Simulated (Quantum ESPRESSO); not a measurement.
**RbH3O2: field gradients at the nuclei**

```
CELL_PARAMETERS angstrom
      2.11052    -5.43729     0.00000
      2.11052     5.43729     0.00000
      0.00000     0.00000     5.93979
ATOMIC_POSITIONS crystal
  Rb 0.15368 0.84632 0.26462
  Rb 0.84632 0.15368 0.76462
  H  0.51039 0.48961 0.02160
  H  0.48961 0.51039 0.52160
  H  0.08511 0.30091 0.29945
  H  0.91489 0.69909 0.79945
  H  0.69909 0.91489 0.29945
  H  0.30091 0.08511 0.79945
  O  0.15861 0.84139 0.75543
  O  0.84139 0.15861 0.25543
  O  0.53340 0.46660 0.86356
  O  0.46660 0.53340 0.36356
```
The cell comes from the Materials Project (a computed structure). It is RbH3O2 in Cmc2₁; whether this form has been observed was not checked. Stability against distortions was not tested. Forces on the atoms reach 0.37 eV/Å at this level.

Computed: field gradients by PBE PAW (JTH datasets; density from pw.x of a modified build of Quantum ESPRESSO, gradients reconstructed from it by a script), 30 Ha, k-mesh 6×6×4 through Γ.

```json
[
 {"site": "Rb (atoms 1, 2)", "site symmetry": "m", "Vzz (a.u.)": "0.157", "η_Q": "0.05", "∣C_Q∣ (MHz)": "10.2 (⁸⁵Rb)"},
 {"site": "H1 (atoms 3, 4)", "site symmetry": "m", "Vzz (a.u.)": "0.428", "η_Q": "0.02", "∣C_Q∣ (MHz)": "0.29 (²H)"},
 {"site": "H2 (atoms 5, 6, 7, 8)", "site symmetry": "1", "Vzz (a.u.)": "0.223", "η_Q": "0.15", "∣C_Q∣ (MHz)": "0.15 (²H)"},
 {"site": "O1 (atoms 9, 10)", "site symmetry": "m", "Vzz (a.u.)": "-1.030", "η_Q": "0.92", "∣C_Q∣ (MHz)": "6.19 (¹⁷O)"},
 {"site": "O2 (atoms 11, 12)", "site symmetry": "m", "Vzz (a.u.)": "1.263", "η_Q": "0.18", "∣C_Q∣ (MHz)": "7.60 (¹⁷O)"}
]
```

Quadrupole moments taken as inputs (sizes, barn, from the tables of PySCF and pymatgen): ⁸⁵Rb 0.276, ²H 0.00286, ¹⁷O 0.0256.

Convention: |Vzz| is the largest principal value, η_Q = (Vxx − Vyy)/Vzz, |C_Q| = |eQVzz/h|. Cores are frozen. Against all-electron runs on small test molecules, this scheme's |Vzz| missed by −3 to +1 % on H, −2 to +6 % on O. Rb had no test against all-electron runs. Where η passes 0.9 the sign of Vzz means little.
